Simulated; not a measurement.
In the unnamed program at the PBE+D3(BJ) level (PAW), CuI₂ in the CdI2 type structure (P-3m1) relaxes to a = 3.924 Å, c = 6.286 Å. Cu has 6 nearest neighbours from 2.76 Å (octahedral); I has 3 nearest neighbours from 2.76 Å (trigonal pyramidal). Its formation energy from the elements is 0.001 eV/atom, with no fitted shifts.

Electronic character: metallic (no gap). The magnetic state found is ferromagnetic. The net moment is 0.25 μB per atom.

The start of the workflow was typed in or built on a structure type; neither database checked (COD, Materials Project) lists it. Its standing as an ambient phase is unchecked. Symmetry was held in the PBE+D3(BJ) relaxation; whether a distortion lowers the energy is not shown. Magnetic state: ferromagnetic, the only order run, not a proven ground state. The cell computed holds one Cu atom (0.20 μB, with 0.28 μB on each I), so no antiferromagnetic order between Cu sites was within reach. No Hubbard U is applied. The compound may be a true metal, but semilocal functionals without U, or a wrong spin order, can also close a gap. The references are the lowest solids computed at this level, not always the standard phases. Spin–orbit coupling is left out wherever it is not named.

Potentials: the earlier of the program's two PAW sets.
